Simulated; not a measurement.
According to the unnamed program at the r²SCAN+D4 level (PAW), Li in the fcc (Cu type) structure (Fm-3m) relaxes to a = 4.369 Å. Li has 12 nearest neighbours from 3.09 Å (cuboctahedral).

Electronic character: metallic (no gap).

The first step of the workflow began from a Materials Project structure, measured or hypothetical; the Crystallography Open Database files this formula in space group No. 225, but the cells were not matched. It is not the phase usual at ambient conditions (space group No. 229). The r²SCAN+D4 relaxation kept the symmetry of its start; its stability against distortions is not shown here. The pairwise dispersion correction was not fitted to metals.

Potentials: the earlier of the program's two PAW sets. The files were generated under PBE; for other functionals the program regenerates the frozen cores, and for LDA and PBEsol the local potential too.
